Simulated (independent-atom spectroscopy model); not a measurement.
Electron backscattering and penetration of K₃NbHOF₇

Material: K₃NbHOF₇, density 2.682 g/cm³ (from a DFT-relaxed cell). Monte Carlo simulation with 6000 electron tracks, free-atom Dirac elastic cross sections and the Joy-Luo stopping power; no straggling, secondaries or channelling.

Beam tilt 60° from the normal.

```tsv
beam (keV)	backscatter coefficient	mean exit energy / beam energy	depth holding 99 % of tracks (nm)	median deposition depth (nm)	radius holding 90 % of exits (nm)
3	0.42	0.70	130	32	91
7	0.41	0.72	500	130	360
25	0.43	0.74	4300	1200	3000
```

Run: 0.79 s of CPU time on 1 thread of Intel(R) Xeon(R) Processor @ 2.60GHz (shared host), peak memory 0.87 GiB.
